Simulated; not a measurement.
## AcS in the antiNiAs structure

The computed numbers are results of LDA, scalar-relativistic (no spin polarisation) in a plane-wave PAW code at 600 eV, 8×8×4 k-mesh, Gaussian smearing of 0.05 eV; PAW files: the program's generated set soft_2.

```
Ac S
1.0
     4.17222    0.00000    0.00000
    -2.08611    3.61324    0.00000
     0.00000    0.00000    7.17241
Ac S
2 2
Direct
  0.33333 0.66667 0.25000
  0.66667 0.33333 0.75000
  0.00000 0.00000 0.00000
  0.00000 0.00000 0.50000
```

This is a trial structure made by placing the elements on a prototype's sites, so it needn't be the stable form.

The cell above was scaled in volume, and shape and atoms were relaxed at each volume within its symmetry. Energies are counted from the cell above.

```csv
V (Å³/atom),ΔE (meV/atom),P from the stress (GPa)
25.950,11.16,3.52
26.491,2.57,1.64
27.031,0.00,-0.06
27.572,2.85,-1.58
28.113,10.56,-2.96
```

Task: Do the energies and the pressures agree? Compare −ΔE/ΔV between neighbouring points (1 meV/Å³ = 0.1602 GPa) with the mean of their pressures.

Result: 
```
interval (Å³/atom)  −ΔE/ΔV (GPa)  mean P (GPa)
    25.95 to 26.49           2.5           2.6
    26.49 to 27.03           0.8           0.8
    27.03 to 27.57          -0.8          -0.8
    27.57 to 28.11          -2.3          -2.3
```
They differ by 0.04 GPa at most.

Task: What do the two routes give for V0, B0 and B0′?

Result: A third-order Birch–Murnaghan fit of the energies: V0 = 27.01 Å³/atom, B0 = 80 GPa, B0′ = 4.2. A polynomial of P in ln V, with B = −dP/d ln V at P = 0: V0 = 27.01 Å³/atom, B0 = 81 GPa, B0′ = 4.2.

B0·V0 = 80.4 GPa × 27.01 Å³ = 13.56 eV/atom sets the scale: near the minimum ΔE ≈ ½ B0 V0 x², with x = V/V0 − 1, and a pressure of 0.8 GPa squeezes the volume by about 1 %. At the ends of the curve: x = −3.9 % predicts 10.4 meV/atom and the run gives 11.2; x = +4.1 % predicts 11.3 meV/atom and the run gives 10.6. Compression costs more and expansion less than the parabola says, since the crystal stiffens as it shrinks; B0′ measures that.

Spin–orbit coupling, which matters for such heavy elements, is left out. The run is a metal.

Wall times with 4 atoms in the input, where recorded: LDA fixed-volume relaxation (4 runs), 11 to 17 s each; LDA single point, 24 s. They ran on 4 threads (processor not recorded). The times give a sense of scale, and aren't a controlled comparison. The program was a development build.
